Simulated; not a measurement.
ZrTa (L1₀ or tetragonal B2, P4/mmm) under volume change, the unnamed program at the PBEsol level (PAW), shape and atoms relaxed at each volume.

```csv
V (Å³/atom),E − E(relaxed) (meV/atom),P (GPa)
17.938,80.3,15.65
18.529,33.9,9.66
19.121,[?],[?]
19.712,0.0,0.00
20.303,7.2,-3.83
20.895,27.5,-7.11
21.486,[?],[?]
```

What belongs in the gaps?


- 19.121, E − E(relaxed) (meV/atom): 8.0
- 19.121, P (GPa): 4.47
- 21.486, E − E(relaxed) (meV/atom): 59.2
- 21.486, P (GPa): -10.01

What does a third-order Birch–Murnaghan fit give for V₀, B₀ and B′?

V₀ = 19.71 Å³/atom, B₀ = 138 GPa, B′ = 3.9.

The start of the workflow was typed in or built on a structure type; neither database checked (COD, Materials Project) lists it. Whether it is the stable phase at ambient conditions was not checked. The cell was relaxed with PBEsol under the symmetry of its start. At this level the phase is mechanically unstable. No spin polarisation was allowed. Its formation energy is positive at this level, so the cell may be metastable or incomplete. Spin–orbit coupling is left out wherever it is not named.

Potentials: the earlier of the program's two PAW sets. The files were generated under PBE; for other functionals the program regenerates the frozen cores, and for LDA and PBEsol the local potential too.
